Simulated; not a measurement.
Cu3Sn (space group P6_3/mmc)

```
CELL_PARAMETERS angstrom
      5.50961     0.00000     0.00000
     -2.75481     4.77147     0.00000
      0.00000     0.00000     4.27504
ATOMIC_POSITIONS crystal
  Cu 0.15541 0.84459 0.75000
  Cu 0.84459 0.15541 0.25000
  Cu 0.31081 0.15541 0.25000
  Cu 0.68919 0.84459 0.75000
  Cu 0.15541 0.31081 0.75000
  Cu 0.84459 0.68919 0.25000
  Sn 0.33333 0.66667 0.25000
  Sn 0.66667 0.33333 0.75000
```

This relaxed cell (volume V₀) is scaled evenly in all directions, its shape held. The atoms relax within the cell's symmetry.

The numbers are results of r2SCAN (plane waves to 500 eV, PAW, scalar-relativistic), not measurements. k mesh 10×10×11 (Γ-centred), Fermi-Dirac smearing 0.05 eV. E stands for the smeared free energy. Stress and pressure are positive under compression. Cu3Sn is run without spin polarisation. Cu3Sn was relaxed with its symmetry unable to fall. This structure of Cu3Sn comes from the Materials Project and wasn't matched to a measured cell, so whether it has been observed is unchecked. The zero of ΔE is the relaxed starting cell.

### Question
What ΔE (meV/atom) and P (GPa) does the calculation give at V/V₀ = 0.917, 0.933, 1.017, 1.033, 1.050, 1.067?

### Answer
```csv
V/V₀,ΔE (meV/atom),P (GPa)
0.917,45,13.6
0.933,28,10.3
1.017,1,-2.0
1.033,6,-3.7
1.050,12,-5.3
1.067,21,-6.7
```

(Under strain, the slope of the energy per volume gives the stress and its curvature an elastic modulus.)
